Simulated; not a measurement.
Sr2SnO4 in space group I4/mmm (No. 139; Sr on 4e, Sn on 2a, O on 4e, O on 4c) at seven volumes, DFT-LDA with PAW potentials, shape and atoms relaxed at each. One row is withheld.

```csv
V (Å³/atom),P (GPa),gap on the k-mesh (eV)
12.984,15.77,4.06
13.412,9.59,3.72
13.840,4.38,3.41
14.268,-0.01,3.12
14.696,?,?
15.124,-6.79,2.61
15.553,-9.37,2.39
```

Fit the shown pressures and predict the withheld one.

P = (3/2)B₀(x^(7/2) − x^(5/2))[1 + (3/4)(B′ − 4)(x − 1)] with x = (V₀/V)^(2/3). Least squares on the six rows gives V₀ = 14.268 Å³/atom, B₀ = 134 GPa, B′ = 4.77. At V = 14.696, x = 0.9805 and P = -3.69 GPa. The run itself gave -3.70 GPa.

Do the same for the gap.

A parabola in y = ln(V/V₀) gives E_g = 3.12 + (-9.2)y + (8)y² eV; at y = 0.0296 that is 2.86 eV. The run gave 2.86 eV.

The first step of the workflow began from a Materials Project structure, measured or hypothetical; the Crystallography Open Database files this formula in space group No. 139, but the cells were not matched. Its standing as an ambient phase is unchecked. The cell was relaxed with LDA under the symmetry of its start; of distortions, only those at the zone centre were tested. Spin–orbit coupling is left out wherever it is not named.

Potentials: the later of the program's two PAW sets.
